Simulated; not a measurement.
Question: NaGa4 in space group I4/mmm (No. 139; Na on 2a, Ga on 4d, Ga on 4e) is relaxed with DFT-PBE with PAW potentials. What lattice parameters of the conventional cell result?

Answer: a = 4.275 Å, c = 11.338 Å.

Question: Give the free coordinates with the occupied sites.

Answer: In one choice of origin and axes:

```csv
atom,site,symmetry,x,y,z
Na,2a,4/mmm,0.0000,0.0000,0.0000
Ga,4d,-4m2,0.0000,0.5000,0.2500
Ga,4e,4mm,0.0000,0.0000,0.3894
```

The workflow started from a Materials Project entry (that database holds measured and hypothetical structures alike); the Crystallography Open Database files this formula in space group No. 139, but the cells were not matched. Whether it is the stable phase at ambient conditions was not checked. The PBE relaxation kept the symmetry of its start; of distortions, only those at the zone centre were tested. Axis ratios of metals converge slowly with the k-mesh, so a and c are less sure than the volume.

Potentials: the later of the program's two PAW sets.
